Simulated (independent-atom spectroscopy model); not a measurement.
Simulated microprobe data: single-scattering Monte Carlo (8000 tracks, Dirac elastic cross sections, Joy-Luo stopping), k-ratios against notional pure-element standards, absorption on the way out, no fluorescence or Coster-Kronig feeding. H to Be give no line.

Q: At 15 keV and take-off angle 52.5° a compound of density 5.763 g/cm³ gives the k-ratios W Mα 0.238, Br Lα 0.629. It holds only these elements. What is its simplest formula?

A: The composition follows by iterating the matrix correction: WBr₄, with mass fractions W 36.5 %, Br 63.5 %. The matrix corrections, mass fraction over k-ratio, are W 1.53, Br 1.01; the escaping fractions of the generated X-rays are W 0.56, Br 0.76.

Run: 0.52 s of CPU time on 1 thread of Intel(R) Xeon(R) Processor @ 2.60GHz (shared host), peak memory 0.87 GiB. The time includes the standards where they had not yet been cached.
